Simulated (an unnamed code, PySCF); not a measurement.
A molecule has these computed properties:

```
Quantity                                                                                                                                                                                               Result
-------------------------------------------------------------------------------------------------------------------------------------------------------------------------------------------------  ----------
vertical electron affinity (to the doublet; negative means unbound) (CCSD(T)/CBS(def2-TZVPPD,def2-QZVPPD), the unnamed code; geometry B3LYP-D3(BJ)/def2-TZVP (unnamed code). Frozen core, no spin-orbit coupling)     7.64 eV
highest occupied level (r2SCAN/def2-TZVPD, PySCF; gas phase, geometry PBE0-D3(BJ)/def2-TZVPD)                                                                                                       -14.06 eV
orbital gap (PBE/def2-TZVPD, PySCF; gas phase, geometry PBE0-D3(BJ)/def2-TZVPD)                                                                                                                       3.19 eV
mean static polarisability (r2SCAN/def2-TZVPD, PySCF; gas phase, geometry PBE0-D3(BJ)/def2-TZVPD)                                                                                                  11.4 bohr³
mean static polarisability (M06-2X/def2-TZVPD, PySCF; gas phase, geometry PBE0-D3(BJ)/def2-TZVPD)                                                                                                  9.48 bohr³
highest occupied level (PBE0/def2-TZVPD, PySCF; gas phase, geometry r2SCAN-D4/def2-TZVPD)                                                                                                           -15.66 eV
orbital gap (r2SCAN/def2-TZVPD, PySCF; gas phase, geometry PBE0-D3(BJ)/def2-TZVPD)                                                                                                                    4.46 eV
mean static polarisability (PBE/def2-TZVPD, PySCF; gas phase, geometry PBE0-D3(BJ)/def2-TZVPD)                                                                                                     13.3 bohr³
orbital gap (CAM-B3LYP/def2-TZVPD, PySCF; gas phase, geometry r2SCAN-D4/def2-TZVPD)                                                                                                                   8.01 eV
```

Question: To which candidate do these values belong?
(A) FMg+ (SMILES [F][Mg+])
(B) HFMgS (SMILES [F][Mg][SH])
(C) C2H2F2 (SMILES C=C(F)F)
(D) C2H6Mg+ (SMILES of the neutral molecule [CH3][Mg][CH3]; here charge +1, multiplicity 2)

Answer: A, FMg+ (SMILES [F][Mg+]). The others differ: C2H6Mg+ (the cation of [CH3][Mg][CH3], multiplicity 2) has mean static polarisability 86.1 bohr³ (r2SCAN/def2-TZVPD, PySCF; gas phase, geometry B3LYP-D3(BJ)/def2-TZVP) and mean static polarisability 74.6 bohr³ (PBE/def2-TZVPD, PySCF; gas phase, geometry B3LYP-D3(BJ)/def2-TZVP); C2H2F2 (SMILES C=C(F)F) has mean static polarisability 29.6 bohr³ (PBE/def2-TZVPD, PySCF; gas phase, geometry PBE0-D3(BJ)/def2-SVP) and highest occupied level -7.74 eV (PBE0/def2-TZVPD, PySCF; gas phase, geometry PBE0-D3(BJ)/def2-SVP); HFMgS (SMILES [F][Mg][SH]) has highest occupied level -7.43 eV (PBE0/def2-TZVPD, PySCF; gas phase, geometry B3LYP-D3(BJ)/def2-TZVP) and orbital gap 3.90 eV (PBE/def2-TZVPD, PySCF; gas phase, geometry B3LYP-D3(BJ)/def2-TZVP).

The unnamed code is a first-principles code.
